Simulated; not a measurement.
Starting cell, TiPbO3 (cubic perovskite):

```
CELL_PARAMETERS angstrom
      3.96648     0.00000     0.00000
      0.00000     3.96648     0.00000
      0.00000     0.00000     3.96648
ATOMIC_POSITIONS crystal
  Pb 0.00000 0.00000 0.00000
  Ti 0.50000 0.50000 0.50000
  O  0.00000 0.50000 0.50000
  O  0.50000 0.50000 0.00000
  O  0.50000 0.00000 0.50000
```

Scan: atom 3 (O, nearest neighbour Ti at 1.983 Å; its periodic images, 4.0 Å or more away, move with it) is displaced towards the nearest neighbour, direction (-1.000, 0.000, 0.000) in Cartesian axes, by s. The other atoms stay.

All values below come from PBE (plane waves to 420 eV, PAW, scalar-relativistic). k mesh 7×7×7 (Γ-centred), Fermi-Dirac smearing 0.05 eV. E stands for the smeared free energy. Stress and pressure are positive under compression. Left out: 4 of 11 points, with atoms too close for the PAW data. F∥ is the force on the atom along that direction. Spin-orbit coupling is left out, though Pb is heavy. This is a high-temperature form of TiPbO3. TiPbO3 is run without spin polarisation. TiPbO3 was relaxed with its symmetry unable to fall. The zero of ΔE is the undisplaced structure.

| s (Å) | ΔE (eV/cell) | P (GPa) | F∥ (eV/Å) |
|---|---|---|---|
| -0.240 | 0.2815 | 4.99 | 2.928 |
| -0.160 | 0.1079 | 2.16 | 1.521 |
| -0.080 | 0.0244 | 0.53 | 0.631 |
| 0.000 | 0.0000 | 0.00 | 0.000 |
| 0.080 | 0.0244 | 0.53 | -0.631 |
| 0.160 | 0.1079 | 2.16 | -1.521 |
| 0.240 | 0.2815 | 4.99 | -2.928 |

Summary:

The energy at s = 0.240 Å is 281.5 meV/cell, the force along the line at s = -0.240 Å is 2.93 eV/Å and the force constant k = d²E/ds² at s = 0 (finite differences) comes out as 7.36 eV/Å². Symmetry of the curve: even: the same for both signs. Shape of the curve: a single well with its minimum at or next to zero displacement. Harmonic estimate at the end of the scan: ½ks² = 211.9 meV/cell against the computed 281.5 meV/cell, so the well is stiffer than harmonic there.

The 11 points together took roughly 100 core-seconds.

(A displaced cell: forces are minus the slopes of the energy, force constants its curvatures, and phonons follow from these.)
